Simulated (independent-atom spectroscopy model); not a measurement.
Ion backscattering of Na₅Gd₄Si₄O₁₆F

Material: Na₅Gd₄Si₄O₁₆F, density 4.922 g/cm³ (from a DFT-relaxed cell). Calculated for a thin film: kinematic factor at the mean atomic weight, Rutherford cross section in the laboratory frame with L'Ecuyer screening, area = atoms × cross section. Energy loss, isotope splitting and nuclear resonances are left out, resolution is ideal, and atoms about as light as the ion give no peak.

Input settings:

```yaml
task: "rbs"
elements: ["Na", "Gd", "Si", "O", "F"]
counts: [5, 4, 4, 16, 1]
density: 4.922   # g/cm^3
ion: "He"
ion_energy: 1.0   # MeV
scattering_angle: 120   # deg
```

Conditions: 1 MeV ⁴He ions, scattering angle 120°.

| energy (keV) | assignment | relative intensity | kinematic factor | cross section (b/sr) |
| --- | --- | --- | --- | --- |
| 464 | O | 6.0 | 0.4635 | 0.547 |
| 526 | F | 0.48 | 0.5258 | 0.708 |
| 590 | Na | 3.7 | 0.5896 | 1.07 |
| 650 | Si | 4.8 | 0.6500 | 1.76 |
| 926 | Gd | 100.0 | 0.9265 | 36.7 |

**Question.** How do the shares of the listed intensity compare with the atomic fractions?

**Answer.** Gd: 87.1 % of the intensity, 13.3 % of the atoms; O: 5.2 % of the intensity, 53.3 % of the atoms; Si: 4.2 % of the intensity, 13.3 % of the atoms; Na: 3.2 % of the intensity, 16.7 % of the atoms; F: 0.4 % of the intensity, 3.3 % of the atoms. The Rutherford cross section grows roughly as Z².
